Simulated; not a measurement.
Input file for the program:

Input:
```yaml
crystal:
  lattice:
    - [-2.7233799672, 2.7233799672, 5.3652874398]
    - [2.7233799672, -2.7233799672, 5.3652874398]
    - [2.7233799672, 2.7233799672, -5.3652874398]
  atoms:
    - { symbol: Ge, position: [0.5, 0.5, 0.0] }
    - { symbol: Ge, position: [0.25, 0.75, 0.5] }
    - { symbol: Zn, position: [0.0, 0.0, 0.0] }
    - { symbol: Zn, position: [0.75, 0.25, 0.5] }
    - { symbol: P, position: [0.375, 0.3791885811, 0.5041885811] }
    - { symbol: P, position: [0.6208114189, 0.125, 0.9958114189] }
    - { symbol: P, position: [0.875, 0.8708114189, 0.4958114189] }
    - { symbol: P, position: [0.1291885811, 0.625, 0.0041885811] }
kpoints:
  mp_grid: { grid: [6, 6, 6] }
  band_path:
    path:
      - [[0.0, 0.0, 0.0], [0.0, 0.0, 0.5], [0.25, 0.25, 0.25], [0.0, 0.5, 0.0], [0.0, 0.0, 0.0], [0.5, 0.5, -0.5], [0.3144125508, 0.6855874492, -0.3144125508]]  # Γ-X-P-N-Γ-M-S
      - [[-0.3144125508, 0.3144125508, 0.3144125508], [0.0, 0.0, 0.0]]  # S_0-Γ
      - [[0.0, 0.0, 0.5], [-0.1288251016, 0.1288251016, 0.5]]  # X-R
      - [[0.5, 0.5, -0.1288251016], [0.5, 0.5, -0.5]]  # G-M
      - [VBM, CBM]
    npoints: 8
hamiltonian:
  xc: r2scan
  pseudopotentials: { kind: paw }
magnetization: { noncollinear: true, spin_orbit: true }
scf:
  n_extra_bands: 16
  convergence: { dr2_threshold: 0.0000000001 }
  occupations: { method: gaussian, width: 0.01 }
checkpoint: { write: soc.run }
output: { eigenvalues: true }
```

Output (shortened):

```
Pseudopotential: Ge, paw_fr, valence charge 14
Pseudopotential: Zn, paw_fr, valence charge 12
Pseudopotential: P, paw_fr, valence charge 5
Functional definition: r2SCAN
non-collinear run that drives no moment, with spin-orbit …
Crystal: 8 atoms, lattice volume = 159.173 Å³
Basis set: ecut = 500 eV, 4007 PW (Γ), exchange–correlation on 200×200×200 points (64 copies of the dense FFT grid, shifted against one another)
Bands: 88, of which v1, the nominal top of the filled ones, is band 72 counted from 1 (71 counted from 0)
Symmetry: 8 space group operations + 8 with time reversal
k-points: 30 of 216 (time reversal used)
Projection manifold: j_resolved (fully-relativistic pseudo-atomic orbitals)
SCF iter   1: F=—  HF=-18285.420779 eV  |F-HF|=—  |Δ(HF+E_count)|=         —  Δρ=4.28e-2  dr2=2.91e0  dr2_τ=1.22e-2  dr2_m=0.00e0 (ungated)  ethr=3.10e-3  |M|=0.00e0 ∫|m|=0.00e0 μB  |m|>n=0.0e0 m-floor=0.0e0 τ_xc=0.0e0  β_m=0.30  ⟨swp⟩=7.6  Hψ=13679  notcnv=0  defer=28
preconditioner: auto → Resta (q_TF=auto, 2.390 Å⁻¹)
spin=Noncollinear: Resta preconditioning applied to the charge; magnetization (m_x, m_y, m_z) channels mix plain (no charge-response kernel on spin).
SCF iter   2: F=—  HF=-18285.220158 eV  |F-HF|=—  |Δ(HF+E_count)|=   2.01e-1  Δρ=3.03e-2  dr2=1.37e0  dr2_τ=1.31e-3  dr2_m=0.00e0 (ungated)  ethr=3.10e-3  |M|=0.00e0 ∫|m|=0.00e0 μB  |m|>n=0.0e0 m-floor=0.0e0 τ_xc=0.0e0  β_m=0.60  ⟨swp⟩=2.0  Hψ=3246  notcnv=0  defer=294
SCF iter   3: F=—  HF=-18285.260405 eV  |F-HF|=—  |Δ(HF+E_count)|=   4.02e-2  Δρ=9.30e-3  dr2=1.07e-1  dr2_τ=2.89e-4  dr2_m=0.00e0 (ungated)  ethr=1.90e-3  |M|=0.00e0 ∫|m|=0.00e0 μB  |m|>n=0.0e0 m-floor=0.0e0 τ_xc=0.0e0  β_m=0.57  ⟨swp⟩=2.7  Hψ=4006  notcnv=0  defer=294
SCF iter   4: F=—  HF=-18285.245622 eV  |F-HF|=—  |Δ(HF+E_count)|=   1.48e-2  Δρ=3.79e-3  dr2=1.89e-2  dr2_τ=4.32e-5  dr2_m=0.00e0 (ungated)  ethr=1.49e-4  |M|=0.00e0 ∫|m|=0.00e0 μB  |m|>n=0.0e0 m-floor=0.0e0 τ_xc=0.0e0  β_m=0.64  ⟨swp⟩=2.8  Hψ=3950  notcnv=0  defer=294
SCF iter   5: F=—  HF=-18285.245143 eV  |F-HF|=—  |Δ(HF+E_count)|=   4.79e-4  Δρ=7.41e-4  dr2=1.14e-3  dr2_τ=5.70e-6  dr2_m=0.00e0 (ungated)  ethr=2.62e-5  |M|=0.00e0 ∫|m|=0.00e0 μB  |m|>n=0.0e0 m-floor=0.0e0 τ_xc=0.0e0  β_m=0.67  ⟨swp⟩=2.8  Hψ=4595  notcnv=0  defer=294
SCF iter   6: F=—  HF=-18285.245335 eV  |F-HF|=—  |Δ(HF+E_count)|=   1.92e-4  Δρ=3.24e-4  dr2=1.41e-4  dr2_τ=5.80e-7  dr2_m=0.00e0 (ungated)  ethr=1.58e-6  |M|=0.00e0 ∫|m|=0.00e0 μB  |m|>n=0.0e0 m-floor=0.0e0 τ_xc=0.0e0  β_m=0.76  ⟨swp⟩=2.0  Hψ=4692  notcnv=0  defer=294
SCF iter   7: F=—  HF=-18285.245419 eV  |F-HF|=—  |Δ(HF+E_count)|=   8.42e-5  Δρ=7.70e-5  dr2=9.62e-6  dr2_τ=3.08e-8  dr2_m=0.00e0 (ungated)  ethr=1.95e-7  |M|=0.00e0 ∫|m|=0.00e0 μB  |m|>n=0.0e0 m-floor=0.0e0 τ_xc=0.0e0  β_m=0.83  ⟨swp⟩=2.0  Hψ=4506  notcnv=0  defer=294
SCF iter   8: F=—  HF=-18285.245418 eV  |F-HF|=—  |Δ(HF+E_count)|=   5.06e-7  Δρ=1.55e-5  dr2=4.02e-7  dr2_τ=4.23e-9  dr2_m=0.00e0 (ungated)  ethr=1.34e-8  |M|=0.00e0 ∫|m|=0.00e0 μB  |m|>n=0.0e0 m-floor=0.0e0 τ_xc=0.0e0  β_m=0.83  ⟨swp⟩=2.0  Hψ=4506  notcnv=0  defer=294
SCF iter  12: F=-18285.245406 eV  HF=-18285.245406 eV  |F-HF|=2.18e-11  |Δ(HF+E_count)|=  5.46e-11  Δρ=1.26e-7  dr2=4.65e-11  dr2_τ=7.85e-14  dr2_m=0.00e0 (ungated)  ethr=1.00e-12  |M|=0.00e0 ∫|m|=0.00e0 μB  |m|>n=0.0e0 m-floor=0.0e0 τ_xc=0.0e0  ⟨swp⟩=11.7  Hψ=10467  notcnv=0
SCF 1 converged in 12 iterations: F = -18285.245406 eV  dr2 = 4.65e-11
NSCF: frozen V_eff on 30 k-points
NSCF: frozen V_eff on 30 k-points
NSCF: frozen V_eff on 30 k-points
NSCF: frozen V_eff on 17 k-points
NSCF: frozen V_eff on 7 k-points
NSCF: frozen V_eff on 9 k-points
NSCF: frozen V_eff on 9 k-points
NSCF: frozen V_eff on 7 k-points
NSCF: frozen V_eff on 5 k-points
NSCF: frozen V_eff on 6 k-points
NSCF: frozen V_eff on 6 k-points
NSCF: frozen V_eff on 4 k-points
NSCF: frozen V_eff on 2 k-points
NSCF: frozen V_eff on 85 k-points
SCF converged after 12 iterations
Magnetization: |M| = 0.0000 μB,  M = (+0.0000, +0.0000, +0.0000) μB
Absolute magnetization: 0.0000 μB (∫|m|)
  site 0: m = (+0.0000, +0.0000, +0.0000) μB, |m| = 0.0000 μB  (R = 0.96 Å)
  site 1: m = (+0.0000, +0.0000, +0.0000) μB, |m| = 0.0000 μB  (R = 0.96 Å)
  site 2: m = (+0.0000, +0.0000, +0.0000) μB, |m| = 0.0000 μB  (R = 0.97 Å)
  site 3: m = (+0.0000, +0.0000, +0.0000) μB, |m| = 0.0000 μB  (R = 0.97 Å)
  site 4: m = (+0.0000, +0.0000, +0.0000) μB, |m| = 0.0000 μB  (R = 0.96 Å)
  site 5: m = (+0.0000, +0.0000, +0.0000) μB, |m| = 0.0000 μB  (R = 0.96 Å)
  site 6: m = (+0.0000, +0.0000, +0.0000) μB, |m| = 0.0000 μB  (R = 0.96 Å)
  site 7: m = (+0.0000, +0.0000, +0.0000) μB, |m| = 0.0000 μB  (R = 0.96 Å)
Free energy (F): -18285.245406 eV
Harris-Foulkes:  -18285.245406 eV  (|F-HF|=2.18e-11)
Internal energy: -18285.245406 eV  (E = F + TS)
E sigma→0 (E₀):  -18285.245406 eV
Fermi energy:    7.997691 eV
--- Per-component energies (eV) ---
  E_band       = -310.241047
  E_kinetic    = 763.505311
  E_local      = -9260.641690  (includes V_loc(G=0)·N_el)
  E_nonlocal   = 2204.258074
  E_hartree    = 3978.782833
  E_xc         = -621.534201
  E_vxc        = -506.070569  (∫ρ·V_xc dr)
  E_paw        = -10055.808391  (= ΣΔE_a)
  E_vpaw       = -1494.299700  (= ΣTr[D̂ρ^β])
  E_aug_tail   = -0.000111  (compensation charges beyond the density's cutoff)
  E_vtau       = 25.442113  (kinetic-family band-sum trace: ∫τ·v_τ [+ j·A + Jᵃ·Aᵃ] dr)
  E_ewald      = -5290.962267
  E_core_change = -2.844963  (= ΣΔE_core)
  E_smearing   =  0.000000  (= −TS)
  E_closure    = 0.000000  (closes the sum)
  Σ components = -18285.245406   (vs F -18285.245406, Δ=0.00e0)
  [band-id]    e_kinetic+e_local+e_nonlocal+2·e_hartree+e_vxc+e_vpaw+e_augmentation_tail+e_vtau = -310.240907   (vs E_band -310.241047, Δ=1.40e-4)
--- Band table (eV; the first three rows and the last of 30) ---
  k-point 0: bands = ["-18.5985", "-18.5985", "-18.5962", "-18.5962", "-18.5955", "-18.5955", "-18.5898", "-18.5898", "-18.0298", "-18.0298", "-18.0237", "-18.0237", "-18.0056", "-18.0056", "-18.0032", "-18.0032", "-18.0015", "-18.0015", "-17.9982", …
  k-point 1: bands = ["-18.5988", "-18.5980", "-18.5967", "-18.5963", "-18.5953", "-18.5948", "-18.5903", "-18.5901", "-18.0303", "-18.0283", "-18.0251", "-18.0230", "-18.0063", "-18.0052", "-18.0044", "-18.0034", "-18.0008", "-18.0008", "-17.9983", …
  k-point 2: bands = ["-18.5987", "-18.5975", "-18.5974", "-18.5964", "-18.5942", "-18.5937", "-18.5914", "-18.5910", "-18.0298", "-18.0268", "-18.0263", "-18.0232", "-18.0068", "-18.0058", "-18.0051", "-18.0041", "-17.9997", "-17.9997", "-17.9984", …
  k-point 29: bands = ["-18.5977", "-18.5977", "-18.5977", "-18.5977", "-18.5924", "-18.5924", "-18.5924", "-18.5924", "-18.0269", "-18.0269", "-18.0269", "-18.0269", "-18.0048", "-18.0048", "-18.0048", "-18.0048", "-17.9992", "-17.9992", "-17.9992", …
```

Cost: around 26 core-minutes (rough) on shared cores.

Space group I-42d (chalcopyrite). Symmetry was held in the r²SCAN relaxation; of distortions, only those at the zone centre were tested.

Potentials: the later of the program's two PAW sets.

The program is a plane-wave DFT code.
